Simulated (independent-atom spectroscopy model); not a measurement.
Electron mean free paths of La₂Zr₂O₇

Material: La₂Zr₂O₇, density 6.023 g/cm³ (from a DFT-relaxed cell). Computed with TPP-2M (inelastic) and free-atom Dirac partial waves (elastic, transport); the effective attenuation length for overlayers is L = λ(1 − 0.738 ω) with albedo ω = λ/(λ + λ_tr). The TPP-2M gap parameter is set to 0, which shortens the paths if the solid is an insulator. Both formulas are extrapolated above 2 keV.

Input settings:

```yaml
task: "transport"
elements: ["La", "Zr", "O"]
counts: [2, 2, 7]
density: 6.023   # g/cm^3
electron_energy: [209.0, 300.0, 500.0, 1000.0, 1400.0, 3000.0, 4130.0, 10000.0]   # eV
valence_electrons: 68
tpp_gap_parameter: 0.0   # eV
```

TPP-2M valence count per formula unit: 68; free-electron plasmon energy 24.4 eV.

```
energy (eV)  inelastic λ (nm)  elastic (nm)  transport (nm)  albedo  attenuation length (nm)
        209             0.652         0.369            1.29   0.336                    0.490
        300             0.800         0.452            1.71   0.319                    0.612
        500              1.11         0.595            2.76   0.288                    0.878
       1000              1.84         0.880            6.01   0.234                     1.52
       1400              2.38          1.08            9.19   0.206                     2.02
       3000              4.36          1.74            25.7   0.145                     3.90
       4130              5.67          2.14            40.9   0.122                     5.16
      10000              11.9          3.91             154   0.072                     11.3
```
